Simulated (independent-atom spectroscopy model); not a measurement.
# Angle-resolved photoemission from 1.5 nm BN on MgO

Model calculation of the angle-resolved photoelectron peak ratio of a uniform film on a substrate, with effective attenuation lengths from TPP-2M inelastic mean free paths (nominal band gaps) corrected for elastic scattering by the single-scattering albedo, Dirac-Hartree-Slater cross sections, magic-angle geometry in the dipole approximation. Angles are from the surface normal. Film BN (2.07 g/cm³) on MgO (3.58 g/cm³), photon energy 1486.7 eV, peaks N 1s (film) and Mg 1s (substrate).

Attenuation lengths: 2.86 nm for the film peak in the film, 0.699 nm for the substrate peak in the film and 0.545 nm in the substrate.

The ratio is R = R∞·[1 − exp(−d/(L_f cos θ))]/exp(−d/(L_s cos θ)), with L_f and L_s the first two lengths and R∞ = 0.7722 the ratio of the bulk signals, which holds the third.

| emission angle (°) | film/substrate ratio |
| --- | --- |
| 0 | 2.70 |
| 10 | 2.82 |
| 20 | 3.25 |
| 30 | 4.19 |
| 40 | 6.32 |
| 45 | 8.43 |
| 50 | 12.2 |
| 55 | 19.5 |
